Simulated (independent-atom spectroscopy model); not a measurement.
**X-ray reflectivity of CdTe / SiO₂**

Model calculation of the specular X-ray reflectivity by Parratt recursion with Névot-Croce roughness and Henke factors; no beam divergence or background; θ is the grazing angle of incidence, not 2θ. Photon energy 8047.8 eV; layers from the top.

```
layer  density (g/cm³)  thickness (nm)  roughness of its top (nm)
 CdTe             5.85            1.59                       0.28
 SiO₂              2.2       substrate                       0.53
```

```csv
θ (°),log₁₀ R
0.1,-0.03
0.15,-0.05
0.2,-0.08
0.25,-0.89
0.3,-1.30
0.35,-1.56
0.4,-1.76
0.45,-1.92
0.5,-2.05
0.55,-2.17
0.6,-2.28
0.65,-2.38
0.7,-2.48
0.75,-2.57
0.8,-2.65
0.85,-2.74
0.9,-2.82
0.95,-2.90
1,-2.98
1.05,-3.06
1.1,-3.13
1.15,-3.21
1.2,-3.29
1.25,-3.36
1.3,-3.44
1.35,-3.52
1.4,-3.59
1.45,-3.67
1.5,-3.75
1.55,-3.83
1.6,-3.91
1.65,-3.99
1.7,-4.07
1.75,-4.15
1.8,-4.23
1.85,-4.31
1.9,-4.39
1.95,-4.47
2,-4.55
2.05,-4.63
2.1,-4.71
2.15,-4.79
2.2,-4.87
2.25,-4.95
2.3,-5.02
2.35,-5.09
2.4,-5.16
2.45,-5.22
2.5,-5.28
2.55,-5.34
```

The reflectivity stays below one half from 0.25° on. Away from its ends the grid shows no minima deeper than 0.02 in log₁₀ R, and log₁₀ R is -5.3 at 2.55°.
